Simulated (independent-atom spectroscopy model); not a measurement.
Calculated thin-foil intensities (RBEB ionisation, xraylib yields and rates) for an ideal detector. Only a fixed set of main lines is modelled (Kα, Kβ; from Sc Lℓ, Lη, Lα, Lβ1-4,6,15, Lγ1-3; from Gd Mα and Mβ, which are rough), and Siegbahn partners within 80 eV are merged at their weighted mean. Lines under 0.5 % are left out. Conditions: 100 keV beam, spectrum up to 20 keV.

Question: Every element of the compound shows at least one peak. Which elements are present, and in what ratio?

```csv
energy (keV),relative intensity
0.525,100.0
0.743,5.2
0.760,1.3
0.851,70.1
0.868,19.3
0.940,3.7
1.041,81.4
7.472,65.7
8.265,8.9
```

In this model the signal per atom, relative to the largest, is 0.571 for the peak at 0.525, 1.00 for the peak at 0.851, 0.774 for the peak at 1.041.

Answer: Na₃Ni₂O₅. Assignments: 0.525 O Kα1,2, 0.743 Ni Lℓ, 0.760 Ni Lη, 0.851 Ni Lα1,2, 0.868 Ni Lβ1, 0.940 Ni Lβ3,4, 1.041 Na Kα1,2, 7.472 Ni Kα1,2, 8.265 Ni Kβ1,3. Intensity over signal per atom gives O 100.0/0.571 ≈ 180, Ni 70.1/1.00 ≈ 70, Na 81.4/0.774 ≈ 110, in the ratio 5 : 2 : 3.
